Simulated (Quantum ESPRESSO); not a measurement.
Quadrupole interaction in KP(HO$_{2}$)$_{2}$

```xyz
32
Lattice="7.5435 0.0000 0.0000 0.0000 7.3677 0.0000 -7.0357 0.0000 7.5352" Properties=species:S:1:pos:R:3 pbc="T T T"
K      2.0128     7.1265     1.8838
K     -1.5050     0.2412     5.6514
K     -1.7589     4.8767     1.8838
K     -5.2768     2.4909     5.6514
H      1.3806     4.6275     0.4128
H     -0.8728     2.7402     7.1224
H      2.6451     4.6275     3.3548
H     -2.1372     2.7402     4.1804
H      4.2839     2.0430     0.7908
H     -3.7761     5.3247     6.7444
H     -0.2583     2.0430     2.9768
H      0.7661     5.3247     4.5584
P      2.0128     3.1370     1.8838
P     -1.5050     4.2307     5.6514
P     -1.7589     0.7890     1.8838
P     -5.2768     6.5787     5.6514
O      2.7741     2.3580     0.8308
O     -2.2662     5.0097     6.7044
O      1.2516     2.3580     2.9368
O     -0.7438     5.0097     4.5984
O      0.9543     4.1197     1.1698
O     -0.4464     3.2480     6.3654
O      3.0714     4.1197     2.5978
O     -2.5636     3.2480     4.9375
O      5.2900     1.8264     0.7067
O     -4.7822     5.5413     6.8285
O     -1.2643     1.8264     3.0609
O      1.7721     5.5413     4.4743
O     -0.5713     0.0281     1.3857
O      1.0791     7.3395     6.1495
O      4.5969     0.0281     2.3819
O     -4.0891     7.3395     5.1533
```
Geometry: a computed entry of the Materials Project; it was not checked against measured cells. It is KP(HO2)2 in P2/c; whether this form has been observed was not checked. Stability against distortions was not tested. Forces on the atoms reach 0.38 eV/Å at this level.

Computed: field gradients by a PBE PAW density (pw.x of a modified build of Quantum ESPRESSO, JTH datasets) with the all-electron reconstruction of Petrilli and co-workers, 30 Ha, k-mesh 4×3×3 through Γ.

| site | site symmetry | Vzz (a.u.) | η_Q | ∣C_Q∣ (MHz) |
|---|---|---|---|---|
| K1 (atoms 1, 2) | 2 | -0.356 | 0.22 | 4.89 (³⁹K) |
| K2 (atoms 3, 4) | 2 | 0.029 | 0.01 | 0.40 (³⁹K) |
| H1 (atoms 5, 6, 7, 8) | 1 | 0.279 | 0.10 | 0.19 (²H) |
| H2 (atoms 9, 10, 11, 12) | 1 | 0.206 | 0.13 | 0.14 (²H) |
| P1 (atoms 13, 14) | 2 | -0.533 | 0.80 | – |
| P2 (atoms 15, 16) | 2 | -0.795 | 0.57 | – |
| O1 (atoms 17, 18, 19, 20) | 1 | 0.886 | 0.19 | 5.33 (¹⁷O) |
| O2 (atoms 21, 22, 23, 24) | 1 | 1.184 | 0.90 | 7.12 (¹⁷O) |
| O3 (atoms 25, 26, 27, 28) | 1 | -1.096 | 0.92 | 6.59 (¹⁷O) |
| O4 (atoms 29, 30, 31, 32) | 1 | 0.770 | 0.02 | 4.63 (¹⁷O) |

Quadrupole moments taken as inputs (sizes, barn, from the tables of PySCF and pymatgen): ³⁹K 0.0585, ²H 0.00286, ¹⁷O 0.0256.

Convention: |Vzz| is the largest principal value, η_Q = (Vxx − Vyy)/Vzz, |C_Q| = |eQVzz/h|. Cores are frozen. Against all-electron runs on small test molecules, this scheme's |Vzz| missed by +10 % on K, −3 to +1 % on H, −2 to +6 % on O. P had no test against all-electron runs. Where η passes 0.9 the sign of Vzz means little. Static lattice: thermal averaging is not included.
